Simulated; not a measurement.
Data:

FeGe$_{2}$:
```
CELL_PARAMETERS angstrom
      1.65270    -6.14005     0.00000
      1.65270     6.14005     0.00000
      0.00000     0.00000     4.38788
ATOMIC_POSITIONS crystal
  Ge 0.93821 0.06179 0.75000
  Ge 0.06179 0.93821 0.25000
  Ge 0.25750 0.74250 0.75000
  Ge 0.74250 0.25750 0.25000
  Fe 0.59971 0.40029 0.75000
  Fe 0.40029 0.59971 0.25000
```
The run is spin-polarised.

This is the PBE-relaxed structure.

Task: All from DFT-PBE with PAW potentials, unless another level is named. Give the magnetic order.

Result: ferromagnetic.

Space group Cmcm. The cell is a constructed one: a structure type filled with these elements; neither database checked (COD, Materials Project) lists it. Its standing as an ambient phase is unchecked. Symmetry was held in the PBE relaxation; its stability against distortions is not shown here. Magnetic state: ferromagnetic, chosen from 2 collinear starts compared on coarse meshes (ties went to the first, and starts can fall back to one state), not a proven ground state.

Potentials: the later of the program's two PAW sets.
